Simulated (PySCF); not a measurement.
# Data sheet of H2ClF2InS (SMILES S.[F][In]([F])[Cl])

| quantity | value | level | conditions |
|---|---|---|---|
| dipole moment | 3.17 D | CAM-B3LYP/def2-TZVP, PySCF | [1] |
| dipole moment | 3.14 D | PBE/def2-TZVP, PySCF | [1] |
| highest occupied level | -10.69 eV | CAM-B3LYP/def2-TZVP, PySCF | [1] |
| highest occupied level | -7.86 eV | PBE/def2-TZVP, PySCF | [1] |
| mean static polarisability | 65.1 bohr³ | CAM-B3LYP/def2-TZVP, PySCF | [1] |
| mean static polarisability | 70.0 bohr³ | PBE/def2-TZVP, PySCF | [1] |
| orbital gap | 9.01 eV | CAM-B3LYP/def2-TZVP, PySCF | [1] |
| orbital gap | 4.35 eV | PBE/def2-TZVP, PySCF | [1] |

[1] gas phase, geometry PBE-D3(BJ)/def2-SVP.

Each value carries the errors of the level beside it; levels differ from row to row.
